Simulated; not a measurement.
A starting guess for GaSiGeN:

```xyz
4
Lattice="1.7842 1.0301 5.8317 -1.7842 1.0301 5.8317 0.0000 -2.0602 5.8317" Properties=species:S:1:pos:R:3 pbc="T T T"
Ga     0.0000     0.0000     0.0000
N      0.0000     0.0000     2.1869
Ge     0.0000     0.0000     8.7476
Si     0.0000     0.0000    10.9350
```

**Question.** What pressure and largest force component does DFT-r²SCAN with PAW potentials find here?

**Answer.** 8.4 GPa and 3.19 eV/Å.

**Question.** Cell and atoms are relaxed under the start's symmetry. What changes?

**Answer.** The volume grows by 4.2 % and the energy changes by -180 meV/atom; space group R3m. Structure at the end of this first relaxation, on a coarse k-mesh:
```xyz
4
Lattice="1.7923 1.0348 6.0226 -1.7923 1.0348 6.0226 0.0000 -2.0696 6.0226" Properties=species:S:1:pos:R:3 pbc="T T T"
Ga     0.0000     0.0000     0.2739
N      0.0000     0.0000     2.2457
Ge     0.0000     0.0000     8.8341
Si     0.0000     0.0000    11.2318
```

The start of the workflow was typed in or built on a structure type; neither database checked (COD, Materials Project) lists it. Whether it is the stable phase at ambient conditions was not checked. Symmetry was held in the r²SCAN relaxation; its stability against distortions is not shown here. Its formation energy is positive at this level, so the cell may be metastable or incomplete.

Potentials: the earlier of the program's two PAW sets. The files were generated under PBE; for other functionals the program regenerates the frozen cores, and for LDA and PBEsol the local potential too.
